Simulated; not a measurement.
A comparison from first-principles data. A quarter-wave layer cancels reflection when its index is the square root of the substrate's.

The yardstick is Si. The reference is the substrate, in air, at normal incidence and 1550 nm. Its own row shows the bare surface.

Where the numbers come from: ε∞: LDA, linear response, mean over directions (which differ by under 30 %); gap: HSE06, on its own or a semilocal cell. Cells of the HSE06 gaps: the PBEsol cell for 6H-BeO; the LDA cell for GeF4 (I-43m, cI10); its own cell for HfSiO4, Si; the r²SCAN cell for β-Si3N4.

Started from generated or typed cells, with no claim that the phase is known: 6H-BeO. Runs started from generated or typed cells of the structure named: Si. GeF4 is a gas at room temperature: its row is for the cold molecular crystal (I-43m, cI10) and serves as an exercise in optics, not as a usable coating. Spin–orbit coupling is left out unless named; it moves the gap of HfSiO4 by under 0.05 eV; no shift is given for GeF4 (I-43m, cI10).

```csv
crystal,ε∞,E_g (eV)
6H-BeO,3.11,9.28
"GeF4 (I-43m, cI10)",2.08,7.87
HfSiO4 (I4₁/amd),3.99,7.24
β-Si3N4,4.26,5.77
"Si (diamond type), reference",13.3,1.14
```

The figures follow from the printed values by these rules: n = √ε∞; thickness = λ/4n; R = ((n_s − n²)/(n_s + n²))², n_s the substrate's index.

**Question.** Work out n, quarter wave and reflectance for GeF4 (I-43m, cI10).

**Answer.** 
- n = √2.08 = 1.442
- quarter wave: 1550/(4 × 1.442) = 269 nm
- R = 100 × ((3.647 − 1.442²)/(3.647 + 1.442²))² = 7.5 %

**Question.** Which order results for reflectance (lowest first)?

**Answer.** The same steps for every row:

```
crystal                           n  quarter wave (nm)  reflectance (%)
----------------------------  -----  -----------------  ---------------
6H-BeO                        1.764                220             0.63
GeF4 (I-43m, cI10)            1.442                269              7.5
HfSiO4 (I4₁/amd)              1.997                194             0.20
β-Si3N4                       2.064                188             0.60
Si (diamond type), reference  3.647                106               32
```

In order of reflectance, lowest first: HfSiO4 (0.20 ± 0.54) ≈ β-Si3N4 (0.60 ± 0.93) ≈ 6H-BeO (0.63 ± 0.95), GeF4 (I-43m, cI10) (7.5 ± 3.0). The ± follows from allowances picked for this note (ε∞ 12 %, 0.075 % on the figure itself), carried to first order and added in quadrature, each row's own inputs moving alone; ≈ joins neighbours closer than their two ± added in quadrature.

The ideal index is √3.647 = 1.91.

ε∞ is the long-wavelength electronic value; dispersion raises indices towards the gap. Anisotropic crystals enter by their mean, and deposited films are often less dense. Where several phases of a formula are at hand, those over 0.1 eV/atom above the lowest were not drawn (by r²SCAN where it compared them, else by the largest value; a layered or molecular lowest phase counts only with a dispersion term); other phases could lie lower still. Crystals of Pb, Bi, Tl or Hg, those whose gap spin–orbit coupling moves by over 0.3 eV, and those of Te, I or Sb with no such test at hand were not drawn. Rows are a sample, mostly of low-index crystals, kept where two or more cut the reflection markedly; agreement with measurement did not enter. Limits of the draw: gap over 0.6 eV, ε∞ under 5.5 but for familiar substrates; for ε, a gap over 0.5 eV at its level, values under 300, no layered crystals; no unfamiliar magnets, and cubic perovskites only if shown or known to be stable. As a rule kept out of such tables: 4f compounds, open-shell compounds run without a Hubbard term, cells found unstable in the tests at hand, cells close to a higher symmetry, and runs set to a pressure or over 12 % in volume from the crystal's fullest run.
